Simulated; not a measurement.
**AsS and its competing phases**

The calculation used DFT PBE, scalar-relativistic, plane waves, PAW. All cells share a 420 eV cutoff and Γ-centred k meshes spaced at most about 0.3 Å⁻¹ (about 0.25 or finer for metals, 2π included). No spin polarisation.

Energies over the elements count from the elements' standard structures at the same level, with no fitted energy shifts.

All energies are static (0 K, no zero-point motion). Weakly bound directions are ill-defined at this level, which has no dispersion term (P-3m1, P2_1/c), and this can change margins and order among such cells. The reference forms of As and S are held partly by dispersion forces, which this level lacks.

The competitors are the elements and 5 reference phases of this chemical system (from databases or known types: As2S3, As4S3, As4S5, As8S9, AsS), relaxed at the same level; other known phases may be missing.

The candidate was reached from: HC type (P-3m1).

```cif
data_structure
_symmetry_space_group_name_H-M 'P-3m1'
_symmetry_Int_Tables_number 164
_cell_length_a 4.5313
_cell_length_b 4.5313
_cell_length_c 6.9386
_cell_angle_alpha 90.000
_cell_angle_beta 90.000
_cell_angle_gamma 120.000
_cell_volume 123.38
loop_
_atom_site_label
_atom_site_type_symbol
_atom_site_symmetry_multiplicity
_atom_site_Wyckoff_symbol
_atom_site_fract_x
_atom_site_fract_y
_atom_site_fract_z
_atom_site_occupancy
As1 As 2 d 0.33333 0.66667 0.56903 1
S1 S 2 d 0.33333 0.66667 0.86914 1
```

Task: Where does it stand against these competitors?

Result: Not the lowest form: another structure of the same formula lies lower. Its formation energy is 0.256 eV/atom. The lowest competing phase at this composition is this:

```tsv
phase	space group	source	share of atoms	ΔE_f (eV/atom)
AsS	P2_1/c (No. 14)	Materials Project	1.0000	-0.147
```

The candidate lies 0.40 eV/atom above this phase. The candidate matches no cell in the subsets of the Crystallography Open Database and the Materials Project at hand. The margin is far too high for a likely synthesis.
